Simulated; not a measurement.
An unnamed-code run. Input:

Unnamed-code input:
```yaml
crystal:
  lattice:
    - [2.4039395588, 1.3879151514, 4.3742050874]
    - [-2.4039395588, 1.3879151514, 4.3742050874]
    - [0.0, -2.7758303028, 4.3742050874]
  atoms:
    - { symbol: Al, position: [0.1478881112, 0.1478881112, 0.1478881112] }
    - { symbol: Al, position: [0.8521118888, 0.8521118888, 0.8521118888] }
    - { symbol: Al, position: [0.3521118888, 0.3521118888, 0.3521118888] }
    - { symbol: Al, position: [0.6478881112, 0.6478881112, 0.6478881112] }
    - { symbol: O, position: [0.9438494058, 0.5561505942, 0.25] }
    - { symbol: O, position: [0.0561505942, 0.4438494058, 0.75] }
    - { symbol: O, position: [0.25, 0.9438494058, 0.5561505942] }
    - { symbol: O, position: [0.75, 0.0561505942, 0.4438494058] }
    - { symbol: O, position: [0.5561505942, 0.25, 0.9438494058] }
    - { symbol: O, position: [0.4438494058, 0.75, 0.0561505942] }
kpoints:
  mp_grid: { grid: [7, 7, 7] }
  band_path:
    path:
      - [[0.0, 0.0, 0.0], [0.5, 0.5, 0.5], [0.7662157529, 0.2337842471, 0.5]]  # Γ-T-H_2
      - [[0.5, -0.2337842471, 0.2337842471], [0.5, 0.0, 0.0], [0.0, 0.0, 0.0], [0.3668921235, -0.3668921235, 0.0]]  # H_0-L-Γ-S_0
      - [[0.6331078765, 0.0, 0.3668921235], [0.5, 0.0, 0.5], [0.0, 0.0, 0.0]]  # S_2-F-Γ
      - [VBM, CBM]
    npoints: 16
basis: { xc_grid: 2 }
hamiltonian:
  xc: pbe
  pseudopotentials: { paw: { folder: ./paw }, kind: paw }
scf:
  n_extra_bands: 20
  convergence: { dr2_threshold: 0.0000000001 }
  occupations: { method: fixed }
checkpoint: { write: static.run }
output:
  forces: true
  stress: true
  eigenvalues: true
  cutoff_correction: 700 eV
  dos:
    e_range: [-15.0, 12.0]
    de: 0.05
    nscf_kmesh: { grid: [11, 11, 11] }
    projected: { site_lists: { cell: [Al, O] } }
```

Output (shortened):

```
Pseudopotentials: kind: paw
Pseudopotential: Al, paw, valence charge 3
Pseudopotential: O, paw, valence charge 6
Functional definition: PBE
Crystal: 10 atoms, lattice volume = 87.566 Å³
Basis set: ecut = 420 eV, 1707 PW (Γ), exchange–correlation on 72×72×72 points (8 copies of the dense FFT grid, shifted against one another)
Bands: 44, of which v1, the nominal top of the filled ones, is band 24 counted from 1 (23 counted from 0)
Symmetry: 12 space group operations
Space group: R-3c (ITA 167), of the structure as read, at distance tolerance 4.4e-5 Å
k-points: 44 of 343
Initial density: superposition of atomic densities (chi_scale 0.1, normalization cell, long waves kept (reshape's long-wave potential 0.00 eV rms))
Initial wavefunctions: pseudopotential atomic-orbital guess
Eigensolver: davidson
Functional: x = pbe(κ = 0.804, μ = 0.2195149727645171), c = pbe(β = 0.06672455060314922)
SCF iter   1: F=—  HF=-5573.192052 eV  |F-HF|=—  |Δ(HF+E_count)|=         —  Δρ=1.27e-1  dr2=1.34e1  ethr=3.10e-3  ⟨swp⟩=4.8  Hψ=6959  notcnv=0  defer=751
all-band conjugate gradients solve this SCF's bands
preconditioner: auto → Resta (q_TF=auto, 2.468 Å⁻¹)
SCF iter   2: F=—  HF=-5569.731199 eV  |F-HF|=—  |Δ(HF+E_count)|=    3.46e0  Δρ=4.32e-2  dr2=7.19e-1  ethr=3.10e-3  ⟨swp⟩=2.2  Hψ=3618  notcnv=0  defer=645
SCF iter   3: F=—  HF=-5569.656148 eV  |F-HF|=—  |Δ(HF+E_count)|=   7.51e-2  Δρ=2.19e-2  dr2=2.34e-1  ethr=1.50e-3  ⟨swp⟩=2.0  Hψ=1413  notcnv=0  defer=790
SCF iter   4: F=—  HF=-5569.655920 eV  |F-HF|=—  |Δ(HF+E_count)|=   2.28e-4  Δρ=1.31e-3  dr2=6.81e-4  ethr=4.87e-4  ⟨swp⟩=3.0  Hψ=2427  notcnv=0  defer=789
SCF iter   5: F=—  HF=-5569.657156 eV  |F-HF|=—  |Δ(HF+E_count)|=   1.24e-3  Δρ=1.58e-4  dr2=2.82e-5  ethr=1.42e-6  ⟨swp⟩=2.0  Hψ=2355  notcnv=0  defer=792
SCF iter   6: F=—  HF=-5569.657194 eV  |F-HF|=—  |Δ(HF+E_count)|=   3.84e-5  Δρ=4.37e-5  dr2=1.84e-6  ethr=5.88e-8  ⟨swp⟩=2.0  Hψ=2288  notcnv=0  defer=722
SCF iter   7: F=—  HF=-5569.657196 eV  |F-HF|=—  |Δ(HF+E_count)|=   2.24e-6  Δρ=4.65e-6  dr2=1.18e-8  ethr=3.84e-9  ⟨swp⟩=2.0  Hψ=2932  notcnv=0  defer=614
SCF iter   8: F=—  HF=-5569.657196 eV  |F-HF|=—  |Δ(HF+E_count)|=   1.41e-8  Δρ=7.90e-7  dr2=4.69e-10  ethr=2.47e-11  ⟨swp⟩=2.1  Hψ=2274  notcnv=0  defer=614
SCF iter   9: F=-5569.657196 eV  HF=-5569.657196 eV  |F-HF|=7.28e-12  |Δ(HF+E_count)|=  3.99e-10  Δρ=1.25e-7  dr2=1.16e-11  ethr=1.00e-12  ⟨swp⟩=11.4  Hψ=12442  notcnv=0
SCF 1 converged in 9 iterations: F = -5569.657196 eV  dr2 = 1.16e-11
NSCF: frozen V_eff on 32 k-points
NSCF: frozen V_eff on 32 k-points
NSCF: frozen V_eff on 32 k-points
NSCF: frozen V_eff on 14 k-points
NSCF: frozen V_eff on 4 k-points
NSCF: frozen V_eff on 10 k-points
NSCF: frozen V_eff on 10 k-points
NSCF: frozen V_eff on 3 k-points
NSCF: frozen V_eff on 132 k-points
NSCF: frozen V_eff on 146 k-points
SCF converged after 9 iterations
Free energy (F): -5569.657196 eV
Harris-Foulkes:  -5569.657196 eV  (|F-HF|=7.28e-12)
Internal energy: -5569.657196 eV  (E = F + TS)
E sigma→0 (E₀):  -5569.657196 eV
Estimated correction to a cutoff of 700 eV: -0.020586 eV
Fermi energy:    7.325101 eV
--- Per-component energies (eV) ---
  E_band       = 51.336767
  E_kinetic    = 1136.521812
  E_local      = -1991.202447  (includes V_loc(G=0)·N_el)
  E_nonlocal   = 350.107498
  E_hartree    = 756.617399
  E_xc         = -590.892246
  E_vxc        = -679.338677  (∫ρ·V_xc dr)
  E_paw        = -2857.083792  (= ΣΔE_a)
  E_vpaw       = -277.990939  (= ΣTr[D̂ρ^β])
  E_aug_tail   = 0.004743  (compensation charges beyond the density's cutoff)
  E_ewald      = -2373.730164
  E_smearing   =  0.000000  (= −TS)
  E_closure    = 0.000000  (closes the sum)
  Σ components = -5569.657196   (vs F -5569.657196, Δ=0.00e0)
  [band-id]    e_kinetic+e_local+e_nonlocal+2·e_hartree+e_vxc+e_vpaw+e_augmentation_tail = 51.336788   (vs E_band 51.336767, Δ=2.07e-5)
--- Forces (eV/Å), atoms counted from 1 ---
  atom   1  Al     0.00000000     0.00000000    -0.00252760
  atom   2  Al     0.00000000     0.00000000     0.00252760
  atom   3  Al     0.00000000     0.00000000     0.00252760
  atom   4  Al     0.00000000     0.00000000    -0.00252760
  atom   5  O     -0.00122213     0.00000000     0.00000000
  atom   6  O      0.00122213     0.00000000     0.00000000
  atom   7  O      0.00061107    -0.00105840     0.00000000
  atom   8  O     -0.00061107     0.00105840     0.00000000
  atom   9  O      0.00061107     0.00105840     0.00000000
  atom  10  O     -0.00061107    -0.00105840     0.00000000
  max |Σ_I F_I| component: 4.23e-18 eV/Å
--- Stress (GPa, compression-positive) ---
        0.009953       0.000000       0.000000
        0.000000       0.009953       0.000000
        0.000000       0.000000      -0.020216
  P = ⅓ Tr σ = -0.0001 GPa (-0.001 kbar)
  The stress holds the Pulay correction. Without it, at fixed plane waves, as pw.x and ABINIT print it: P = -0.4801 GPa
  The stress includes an estimate of the error left by incomplete SCF convergence (largest component  0.0000 GPa; it does not cover the PAW one-centre terms).
--- Band table (eV; the first three rows and the last of 44) ---
  k-point 0: bands = ["-11.6620", "-9.4528", "-9.1904", "-9.1904", "-8.8888", "-8.8888", "0.5922", "1.5538", "1.9524", "1.9524", "3.0398", "3.1688", "3.1688", "4.1524", "4.4415", "5.9540", "5.9540", "6.0921", "6.0921", "6.8661", "6.8661", "7.2953", "7.2953", "7.3251", "13.1852", "16.2611", "17.7274", "18.6222", "18.6222", "18.7701", "19.5033", "19.5033", "19.5949", "20.4941", "21.6754", "21.6754", "21.8203", "21.8203", "21.8469", "22.8659", "22.9832", "25.3657", "25.3657", "25.7405"]
  k-point 1: bands = ["-11.5610", "-9.4942", "-9.2559", "-9.2104", "-8.9372", "-8.8952", "0.7047", "1.3472", "1.8150", "2.4347", "2.5722", "3.0984", "3.8636", "4.5624", "4.6651", "5.5720", "5.9087", "5.9913", "6.1633", "6.6123", "6.7131", "7.0392", "7.2719", "7.2940", "13.6665", "16.6329", "17.4029", "18.3841", "18.4129", "18.6882", "19.4628", "19.7004", "20.0347", "20.1253", "21.5418", "21.5852", "21.6085", "21.7547", "21.9969", "22.6729", "22.8698", "24.9783", "25.4038", "25.5792"]
  k-point 2: bands = ["-11.2699", "-9.7988", "-9.2439", "-9.2388", "-9.0486", "-8.9350", "0.8965", "1.4408", "1.4916", "2.4020", "3.0043", "3.4272", "4.6008", "4.7380", "5.1868", "5.3440", "5.5268", "5.6787", "6.0028", "6.0124", "6.5738", "6.8672", "7.1602", "7.1971", "14.7388", "16.9861", "17.3367", "17.7365", "17.9078", "18.5059", "19.5099", "19.7402", "19.9934", "20.4551", "20.9006", "21.0353", "21.4384", "21.9690", "22.1273", "22.4363", "22.9143", "23.6963", "24.6569", "25.1831"]
  k-point 43: bands = ["-10.7171", "-10.5652", "-9.3060", "-9.2178", "-8.9634", "-8.9266", "1.7410", "1.8344", "2.6974", "2.7083", "3.1149", "3.5001", "3.6313", "3.7823", "4.8013", "5.0188", "5.0844", "5.5432", "5.7458", "5.9036", "6.7582", "6.7599", "6.8898", "6.9377", "15.8704", "16.1008", "18.0409", "18.1974", "19.0356", "19.0404", "19.3536", "19.5615", "20.0818", "20.2694", "21.4328", "21.5103", "21.6506", "21.7317", "21.9134", "22.0738", "22.9799", "23.1995", "23.8993", "24.0078"]
  band table: 44 of 44 bands, residual norms ≤ 1.0e-3 eV
```

Cost: about 80 core-seconds (a rough figure) on shared cores.

Symmetry was held in the PBE relaxation.

Potentials: the earlier of the program's two PAW sets.

The unnamed code is a plane-wave DFT program.
